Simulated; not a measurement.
This is a one-shot G0W0 calculation with the program on Al2BiSb, ordered on the zincblende lattice (P-4m2) with 4 atoms a cell; the level of theory is G0W0@PBE with 200 empty bands, a screening cutoff of 80 eV and a 4×4×4 mesh. The geometry is the r2SCAN minimum.

input.yaml:
```yaml
crystal:
  lattice:
    - [4.4350566655, 0.0, 0.0]
    - [0.0, 4.4350566655, 0.0]
    - [0.0, 0.0, 6.2613654796]
  atoms:
    - { symbol: Sb, position: [0.0, 0.0, 0.0] }
    - { symbol: Al, position: [0.0, 0.5, 0.7565880019] }
    - { symbol: Bi, position: [0.5, 0.5, 0.5] }
    - { symbol: Al, position: [0.5, 0.0, 0.2434119981] }
kpoints:
  mp_grid: { grid: [4, 4, 4] }
hamiltonian:
  xc: pbe
scf:
  occupations: { method: fixed }
gw:
  n_empty_bands: 200
  ecut_chi: 80
  qp_bands: [v2, c2]
  qp_kpoints: band_edges
  screening: { model: contour_deformation }
```

Run as `dft run input.yaml --threads 2 --pin off --max-ram 3686MiB --backend cpu --events-out ev --progress --plain --runs-dir out`.

Q: It ran on 2 threads of Arm Neoverse V1, with other jobs on the host, load about 0.4 per core. About how long did it take, and how much host memory at the peak?

A: About 2.4 min, with a peak of 0.76 GiB.

Main lines of the log:
```
Pseudopotential: Sb, paw, valence charge 15, recommended cutoff 420 eV (normal)
Pseudopotential: Al, paw, valence charge 3, recommended cutoff 420 eV (normal)
Pseudopotential: Bi, paw, valence charge 15, recommended cutoff 420 eV (normal)
Functional definition: PBE
Crystal: 4 atoms, lattice volume = 123.159 Å³
Basis set: ecut = 420 eV, 2429 PW (Γ)
Bands: 22, of which v1, the nominal top of the filled ones, is band 18 counted from 1 (17 counted from 0)
Symmetry: 8 space group operations
Space group: P-4m2 (ITA 115)
k-points: 18 of 64 (time reversal used)
preconditioner: auto → Resta (q_TF=auto, 2.223 Å⁻¹)  ε∞=4.3  [insulator: Δε(μ)=0.506 eV  ℏωp=13.4 eV]
Free energy (F): -19956.124191 eV
Fermi energy:    6.287586 eV
--- Per-component energies (eV) ---
  E_band       = -350.860628
  E_kinetic    = 554.788844
  E_local      = -3800.600054
  E_nonlocal   = 942.649742
  E_hartree    = 1519.933825
  E_xc         = -366.363651
  E_vxc        = -295.061439
  E_paw        = -16176.347192
  E_vpaw       = -792.518216
  E_ewald      = -2630.185257
--- Band table (eV; the first three rows and the last of 18) ---
  k-point 0: bands = […, 0.8022, 4.0726, 4.0726, 6.2678, 6.2876, 6.2876, 6.7974, 7.4025, 7.6344, 9.2676]
  k-point 1: bands = […, 1.4065, 4.2686, 4.2686, 4.5766, 5.7564, 5.7564, 7.4375, 8.0545, 8.4716, 8.8454]
  k-point 2: bands = […, 2.6020, 3.0343, 4.6784, 4.6784, 5.0960, 5.0960, 7.7470, 8.0212, 9.0087, 9.1334]
  k-point 17: bands = […, 1.0026, 1.0026, 3.3036, 3.3036, 3.5637, 3.6452, 10.1455, 10.2876, 10.2897, 10.4990]
--- G₀W₀: contour deformation, 7 samples at zero and on the imaginary axis and 1 off it, 64 q-points, 200 empty bands' worth ---
    ik  band        ε_KS         Σx   Σc(E_QP)       V_xc       Z   E_QP_lin       E_QP  E_QP is
     0    17      6.2876   -14.4686     1.0064   -13.1377  0.7460     5.9571     5.9630  root
     0    18      6.2876   -14.4686     1.0064   -13.1377  0.7460     5.9571     5.9630  root
     0    19      6.7974   -10.3779    -3.2842   -13.9564  0.7516     7.0960     7.0915  root
     0    20      7.4025    -5.4125    -3.6368    -8.9774  0.7528     7.3308     7.3305  root
     1    17      5.7564   -14.0667     1.1500   -12.5668  0.7392     5.3991     5.4065  root
     1    18      5.7564   -14.0667     1.1500   -12.5668  0.7392     5.3991     5.4065  root
     1    19      7.4375    -5.8971    -3.5601    -9.4121  0.7506     7.3925     7.3924  root
     1    20      8.0545    -6.3837    -3.7071   -10.1043  0.7458     8.0680     8.0680  root
     2    17      5.0960   -13.9119     1.4648   -12.0584  0.7292     4.6969     4.7074  root
     2    18      5.0960   -13.9119     1.4648   -12.0584  0.7292     4.6969     4.7074  root
     2    19      7.7470    -6.2122    -3.6654    -9.8890  0.7452     7.7583     7.7583  root
     2    20      8.0212    -6.0142    -3.7046    -9.6981  0.7450     8.0005     8.0005  root
     3    17      5.1589   -13.5264     1.1701   -11.9979  0.7334     4.7924     4.8005  root
     3    18      6.0835   -14.4773     1.0971   -13.0459  0.7430     5.7427     5.7491  root
     3    19      7.8320    -5.9088    -3.6957    -9.5836  0.7488     7.8111     7.8111  root
     3    20      8.3030    -8.8062    -3.7074   -12.7171  0.7390     8.5086     8.5065  root
     4    17      5.7321   -14.0733     1.0202   -12.7169  0.7411     5.3893     5.3959  root
     4    18      5.7649   -14.2584     1.1957   -12.7114  0.7391     5.4061     5.4136  root
     4    19      7.5444    -8.2372    -3.4824   -11.8636  0.7473     7.6892     7.6884  root
     4    20      8.0476    -6.1886    -3.7225    -9.9109  0.7463     8.0475     8.0475  root
     8    17      5.3917   -14.1163     1.1665   -12.5941  0.7379     5.0281     5.0360  root
     8    18      5.5945   -14.3128     1.3108   -12.6370  0.7370     5.2210     5.2295  root
     8    19      6.9798    -8.2696    -3.2416   -11.6186  0.7510     7.0877     7.0873  root
     8    20      7.3290    -7.9645    -3.5079   -11.5936  0.7492     7.4507     7.4501  root
    11    17      5.2504   -14.0373     1.2373   -12.4353  0.7351     4.8773     4.8857  root
    11    18      5.3502   -14.0646     1.2301   -12.4708  0.7353     4.9781     4.9865  root
    11    19      8.4094    -7.2702    -3.7453   -11.1224  0.7419     8.5168     8.5163  root
    11    20      8.6708    -6.8528    -3.8361   -10.7663  0.7419     8.7484     8.7482  root
    13    17      4.5610   -13.9101     1.5769   -11.9343  0.7227     4.1506     4.1620  root
    13    18      4.6977   -13.8910     1.4935   -12.0013  0.7265     4.2903     4.3015  root
    13    19      7.9365    -6.3472    -3.5635    -9.9001  0.7496     7.9260     7.9260  root
    13    20      8.1940    -6.2849    -3.6606    -9.9359  0.7488     8.1844     8.1844  root
    15    17      4.1142   -13.8868     1.7837   -11.6838  0.7152     3.6811     3.6949  root
    15    18      4.2242   -13.8631     1.7171   -11.7322  0.7183     3.7971     3.8103  root
    15    19      7.1564    -5.5941    -3.4218    -8.9296  0.7551     7.0704     7.0701  root
    15    20      7.6422    -5.3685    -3.5866    -8.8572  0.7552     7.5446     7.5442  root
```

The rows of the band table are 0: (0, 0, 0) = Γ, 1: (0, 0, 1/4), 2: (0, 0, -1/2), 17: (-1/2, -1/2, -1/2).

The points are ik 0 = (0, 0, 0) (Γ), ik 1 = (0, 0, 1/4), ik 2 = (0, 0, -1/2), ik 3 = (0, 1/4, 0), ik 4 = (0, 1/4, 1/4), ik 8 = (0, -1/2, -1/2), ik 11 = (1/4, 1/4, -1/2), ik 13 = (1/4, -1/2, 1/4), ik 15 = (-1/2, -1/2, 0); band 18 is the last filled one.

Over the mesh points the PBE gap of 0.51 eV becomes a quasiparticle gap of 1.11 eV (Γ to k = (-1/2, -1/2, 0)), a change of +0.60 eV. Renormalisation factors Z lie between 0.72 and 0.76. No extrapolation in bands, cutoff or mesh was made for G0W0.

No spin polarisation. The prototype was imposed, so other structures may be more stable.

Spin-orbit coupling is left out; in compounds of Pb, Bi, Tl or Hg it can lower a gap by up to about 1 eV, split its edges or invert the bands.

For so narrow a gap this mesh doesn't settle the screening, and the bands and cutoff are finite.
